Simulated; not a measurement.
SiO2:
```xyz
9
Lattice="4.9492 0.0000 0.0000 -2.4746 4.2861 0.0000 0.0000 0.0000 5.4419" Properties=species:S:1:pos:R:3 pbc="T T T"
Si     1.3107     2.2701     0.0000
Si     2.3279     0.0000     1.8140
Si    -1.1639     2.0160     3.6279
O      0.3004     1.7681     4.2746
O      0.7932     3.6622     0.6467
O     -1.0936     3.1420     2.4607
O      1.3810     1.1442     1.1673
O      2.7750     2.5181     4.7952
O      3.2678     0.6239     2.9812
```

Relaxed with PBEsol. Special points in fractions of this cell's reciprocal vectors: Γ (0.000, 0.000, 0.000); M (0.500, 0.000, 0.000); K (0.333, 0.333, 0.000); A (0.000, 0.000, 0.500); L (0.500, 0.000, 0.500); H (0.333, 0.333, 0.500).

Question: List the band energies nearest the valence-band maximum at these points for PBEsol (plane waves, PAW).

Answer: In eV from the valence-band maximum; about four levels below and three above (degenerate sets whole), none deeper than 8.9 eV; points with the same levels are listed once.

```json
[
 {"k": "Γ", "below": "-1.00 -1.00 -0.69 -0.31 -0.31", "above": "5.72 9.06 9.06"},
 {"k": "M", "below": "-1.01 -0.76 -0.27 -0.04", "above": "7.95 8.72 9.41"},
 {"k": "K", "below": "-1.20 -1.20 -0.43 -0.43 0.00", "above": "8.61 8.61 9.15"},
 {"k": "A", "below": "-1.20 -0.22 -0.22 -0.09", "above": "7.67 7.67 8.81"},
 {"k": "L", "below": "-0.87 -0.84 -0.59 -0.18", "above": "8.55 9.07 9.40"},
 {"k": "H", "below": "-0.92 -0.92 -0.76 -0.57 -0.57", "above": "8.62 9.51 9.51"}
]
```

Space group P3_121. The PBEsol relaxation kept the symmetry of its start.

Potentials: the earlier of the program's two PAW sets. The files were generated under PBE; for other functionals the program regenerates the frozen cores, and for LDA and PBEsol the local potential too.
